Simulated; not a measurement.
Given:

FePt:
```xyz
2
Lattice="2.6884 0.0000 0.0000 0.0000 2.6884 0.0000 0.0000 0.0000 3.7130" Properties=species:S:1:pos:R:3 pbc="T T T"
Fe     1.3442     1.3442     1.8565
Pt     0.0000     0.0000     0.0000
```
The run is spin-polarised.

This is the PBEsol-relaxed structure.

Q: All from plane-wave PAW PBEsol, unless another level is named. Predict the magnetic order.

A: ferromagnetic, but only by a tie: on the coarse meshes, the antiferromagnetic order with Fe layers alternating along c came out marginally lower (−8416.5344 against −8416.5331 eV/atom).

Space group P4/mmm (L1₀ or tetragonal B2). Symmetry was held in the PBEsol relaxation. The final state is ferromagnetic, chosen from 5 collinear starts compared on coarse meshes (ties went to the first, and starts can fall back to one state), not a proven ground state. Textbook magnetic order: ferromagnetic. Spin–orbit coupling is left out wherever it is not named.

Potentials: the later of the program's two PAW sets.
